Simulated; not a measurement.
SiGe in space group R-3m (No. 166; Si on 6c, Ge on 6c) at seven volumes, plane-wave PAW PBEsol, shape and atoms relaxed at each. One row is withheld.

```json
[
 {"V (Å³/atom)": "19.360", "P (GPa)": "9.44", "gap on the k-mesh (eV)": "0.29"},
 {"V (Å³/atom)": "19.998", "P (GPa)": "5.76", "gap on the k-mesh (eV)": "0.32"},
 {"V (Å³/atom)": "20.637", "P (GPa)": "2.64", "gap on the k-mesh (eV)": "0.33"},
 {"V (Å³/atom)": "21.275", "P (GPa)": "0.00", "gap on the k-mesh (eV)": "0.33"},
 {"V (Å³/atom)": "21.913", "P (GPa)": "-2.24", "gap on the k-mesh (eV)": "0.31"},
 {"V (Å³/atom)": "22.551", "P (GPa)": "-4.13", "gap on the k-mesh (eV)": "0.28"},
 {"V (Å³/atom)": "23.190", "P (GPa)": "?", "gap on the k-mesh (eV)": "?"}
]
```

Problem. Fit the shown pressures and predict the withheld one.

Solution. P = (3/2)B₀(x^(7/2) − x^(5/2))[1 + (3/4)(B′ − 4)(x − 1)] with x = (V₀/V)^(2/3). Least squares on the six rows gives V₀ = 21.275 Å³/atom, B₀ = 80.9 GPa, B′ = 4.50. At V = 23.190, x = 0.9442 and P = -5.75 GPa. The run itself gave -5.72 GPa.

Problem. Do the same for the gap.

Solution. A parabola in y = ln(V/V₀) gives E_g = 0.33 + (-0.4)y + (-8)y² eV; at y = 0.0862 that is 0.24 eV. The run gave 0.24 eV.

The start of the workflow was typed in or built on a structure type; neither database checked (COD, Materials Project) lists it. Whether it is the stable phase at ambient conditions was not checked. The PBEsol relaxation kept the symmetry of its start; of distortions, only those at the zone centre were tested. Spin–orbit coupling is left out wherever it is not named.

Potentials: the earlier of the program's two PAW sets. The files were generated under PBE; for other functionals the program regenerates the frozen cores, and for LDA and PBEsol the local potential too.
